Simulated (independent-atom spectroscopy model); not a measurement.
## Microprobe k-ratios of YS

Material: YS, density 4.863 g/cm³ (from a cell in the Crystallography Open Database). k-ratios are calculated against notional pure-element standards by Monte Carlo with 8000 tracks; absorption is included, secondary fluorescence is not, and H to Be give no line.

Beam 5 keV at normal incidence, take-off angle 52.5°.

```csv
line,mass share (%),k-ratio,k / mass fraction,escaping fraction,mean depth (nm)
Y Lα,73.5,0.672,0.91,0.98,47
S Kα,26.5,0.309,1.17,0.95,43
```

Run: 0.50 s of CPU time on 1 thread of Intel(R) Xeon(R) Processor @ 2.60GHz (shared host), peak memory 0.87 GiB. The time includes the standards where they had not yet been cached.
